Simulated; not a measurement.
TaS₂ (CdI2 type)

```
TaS2
1.0
    3.32937     0.00000     0.00000
   -1.66469     2.88332     0.00000
    0.00000     0.00000     5.78619
Ta S
1 2
Cartesian
  0.00000   0.00000   0.00000
  0.00000   1.92221   1.54434
  1.66469   0.96111   4.24184
```

In this cell atom 3 (S, nearest neighbour Ta at 2.466 Å; its periodic images, 3.3 Å or more away, move with it) is moved by s towards the nearest neighbour, unit vector (-0.675, -0.390, 0.626); all other atoms and the cell stay fixed.

Calculation: PBE-D3(BJ) (plane waves to 420 eV, PAW, scalar-relativistic). k mesh 13×13×7 (Γ-centred), Fermi-Dirac smearing 0.05 eV. Energies are smeared free energies. With partly filled bands, energies and forces of such displacements shift with the k mesh and the smearing. Spin-orbit coupling is left out, though Ta is heavy. TaS2 is run without spin polarisation. TaS2 was relaxed with its symmetry unable to fall. The PAW data are the program's earlier set. The zero of ΔE is the undisplaced structure. The last digit holds for this mesh only.

| s (Å) | ΔE (meV/cell) |
|---|---|
| -0.250 | withheld |
| -0.200 | 155.9 |
| -0.150 | 91.8 |
| -0.100 | 42.8 |
| -0.050 | 11.2 |
| 0.000 | 0.0 |
| 0.050 | 12.8 |
| 0.100 | 53.9 |
| 0.150 | 128.6 |
| 0.200 | 243.3 |
| 0.250 | 405.2 |

Question: Fit a polynomial form (powers 2, 3, 4) to the given rows and predict ΔE at s = -0.250.

Answer: Least squares on the 10 given rows: ΔE = (4773)·s² + (5468)·s³ + (5478)·s⁴, in meV/cell with s in Å; root-mean-square residual 0.09 meV/cell. At -0.250 the fit gives 234.3 meV/cell; the calculation gives 232.7 meV/cell, so the extrapolation is off by 1.6 (+0.7 %). The quadratic term alone would give 298.3 meV/cell.

(For displaced atoms, the force is minus the slope of the energy, and its curvature is a force constant, which sets phonon frequencies.)
